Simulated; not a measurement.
## SnO at a changed volume — electric field gradients

The cell is a measured structure from the Crystallography Open Database (COD), relaxed with PBE at fixed cell and then changed (volume scaled by 0.98, ions relaxed).

```xyz
4
Lattice="3.7731 0.0000 0.0000 0.0000 3.7731 0.0000 0.0000 0.0000 4.8083" Properties=species:S:1:pos:R:3 pbc="T T T"
Sn    1.8866    0.0000    1.1798
Sn    0.0000    1.8866    3.6285
O     0.0000    0.0000    0.0000
O     1.8866    1.8866    0.0000
```

Sites (sets of like atoms) are named by element and the number of their first atom in this list.

The numbers come from a DFT calculation (PBE, plane waves and PAW, scalar-relativistic, 420 eV cutoff, Γ-centred 12×12×10 k-points, Fermi–Dirac smearing 0.05 eV).

C_Q = eQV_zz/h, which is 24.18 MHz for Q = 1 b and V_zz = 10²¹ V/m²; η = (V_xx − V_yy)/V_zz.

17O: I = 5/2, Q = -25.58 mb. Q values from Pyykkö, Mol. Phys. 116, 1328 (2018).

Task: Which values are expected at the nuclei?

Result: 

| site | atoms (order as listed) | first shell | V_xx, V_yy, V_zz (10²¹ V/m²) | η | C_Q (MHz) |
| --- | --- | --- | --- | --- | --- |
| Sn | 1, 2 | 4 O at 2.23 Å | 9.03, 9.03, -18.05 | 0.00 | – |
| O | 3, 4 | 4 Sn at 2.23 Å | -0.52, -0.52, 1.04 | 0.00 | -0.644 |

An axis of threefold or higher order runs through Sn and O, so V_zz lies along it and η is zero.

Sn has no stable isotope with a ground-state quadrupole moment in the table, so no C_Q is given.

The run finds no gap above 0.1 eV (a metal, or nearly one), so the gradients can move by 10 % or more with the k-mesh. Without spin–orbit coupling (the program notes it for Sn) the gradients can shift by some per cent, and by up to a factor of two, as the program warns. Semilocal functionals make gaps too small and can close them, so the real compound need not be a metal.

The relaxation (4 steps) took 29 s of wall time (29 s of CPU time) and 0.61 GiB at its peak, on 1 thread of Intel Xeon 6975P-C (Granite Rapids) (x86_64; 16 cores open to the job, memory cap 3.0 GiB, no GPU), a shared host with a load of 0.6 a core.
